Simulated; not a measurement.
Crystals of one structure type (dhcp (α-La type)), relaxed and computed with DFT-PBE with PAW potentials.

```json
[
 {"crystal": "Mg", "a (Å)": "3.210", "V (Å³/atom)": "23.02", "spin order and moments (μB)": "not spin-polarised"},
 {"crystal": "Co", "a (Å)": "?", "V (Å³/atom)": "?", "spin order and moments (μB)": "?"},
 {"crystal": "Tc", "a (Å)": "2.751", "V (Å³/atom)": "14.45", "spin order and moments (μB)": "not spin-polarised"},
 {"crystal": "La", "a (Å)": "3.764", "V (Å³/atom)": "37.12", "spin order and moments (μB)": "not spin-polarised"},
 {"crystal": "Tl", "a (Å)": "3.537", "V (Å³/atom)": "31.17", "spin order and moments (μB)": "not spin-polarised"}
]
```

Problem. What belongs in the gaps?

Solution. 
- Co, a (Å): 2.495
- Co, V (Å³/atom): 10.89
- Co, spin order and moments (μB): ferromagnetic; net 1.64 per atom; largest site about 1.7

Spin orders computed, not proven ground states: Co, dhcp (α-La type) ferromagnetic. Not the usual ambient phase: Mg, dhcp (α-La type); Co, dhcp (α-La type); Tc, dhcp (α-La type); Tl, dhcp (α-La type). All cells were relaxed under the symmetry of their starts (and spin orders); stability against distortions was not tested throughout. Rows with no word on spin ran without spin polarisation. Spin–orbit coupling is left out wherever it is not named.

Potentials: the later of the program's two PAW sets.
